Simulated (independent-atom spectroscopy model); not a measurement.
**Angle-resolved photoemission from 4.7 nm Pd on Si**

Calculated: angle-resolved photoelectron peak ratio of a uniform film on a substrate, with effective attenuation lengths from TPP-2M inelastic mean free paths (nominal band gaps) corrected for elastic scattering by the single-scattering albedo, Dirac-Hartree-Slater cross sections, magic-angle geometry in the dipole approximation. Angles are from the surface normal. Film Pd (10.66 g/cm³) on Si (2.33 g/cm³), photon energy 1486.7 eV, peaks Pd 3d5/2 (film) and Si 2s (substrate).

Attenuation lengths: 1.28 nm for the film peak in the film, 1.45 nm for the substrate peak in the film and 2.75 nm in the substrate.

The ratio is R = R∞·[1 − exp(−d/(L_f cos θ))]/exp(−d/(L_s cos θ)), with L_f and L_s the first two lengths and R∞ = 5.517 the ratio of the bulk signals, which holds the third.

```
emission angle (°)  film/substrate ratio
                 0                   137
                10                   144
                20                   169
                30                   228
```
